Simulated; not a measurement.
TaRu (rock salt) was relaxed and computed twice (plane waves, PAW), once with PBE and once with PBEsol.

|  | run 1 | run 2 |
|---|---|---|
| cell | a = b = c = 5.147 Å, α = β = γ = 90.00° | a = b = c = 5.2065 Å, α = β = γ = 90.00° |
| ΔH_f (eV/atom) | 0.39 | 0.34 |
| B₀ by P(V) fit (GPa) | 218 | 200 |

Question: Which run used which functional?

Answer: Run 1 is PBEsol, run 2 is PBE.

Typed or built starts, not in the databases checked: TaRu, rock salt. Unstable at this level: TaRu, rock salt with PBEsol. All cells were relaxed under the symmetry of their starts (and spin orders); stability against distortions was not tested throughout. Named crystals with no word on spin ran without spin polarisation. Scalar-relativistic: spin–orbit coupling is off unless named, which matters more the heavier the elements.

Potentials: the earlier of the program's two PAW sets. The files were generated under PBE; for other functionals the program regenerates the frozen cores, and for LDA and PBEsol the local potential too.

The program is a plane-wave DFT code.

Formation energies count from the lowest solids of the elements computed at the same level, not from gases.
